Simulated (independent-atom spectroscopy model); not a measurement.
Electron backscattering and penetration of Nd₃Cu₄Ge₄

Material: Nd₃Cu₄Ge₄, density 7.872 g/cm³ (from a DFT-relaxed cell). Monte Carlo simulation with 6000 electron tracks, free-atom Dirac elastic cross sections and the Joy-Luo stopping power; no straggling, secondaries or channelling.

Input settings:

```yaml
task: "sem"
elements: ["Nd", "Cu", "Ge"]
counts: [3, 4, 4]
density: 7.872   # g/cm^3
beam_energy: [3, 10, 25]   # keV
tilt: 60   # deg
```

Beam tilt 60° from the normal.

```csv
beam (keV),backscatter coefficient,mean exit energy / beam energy,depth holding 99 % of tracks (nm),median deposition depth (nm),radius holding 90 % of exits (nm)
3,0.54,0.76,56,13,35
10,0.56,0.79,350,87,200
25,0.57,0.80,1600,420,910
```

Run: 1.1 s of CPU time on 1 thread of Intel(R) Xeon(R) Processor @ 2.60GHz (shared host), peak memory 0.87 GiB.
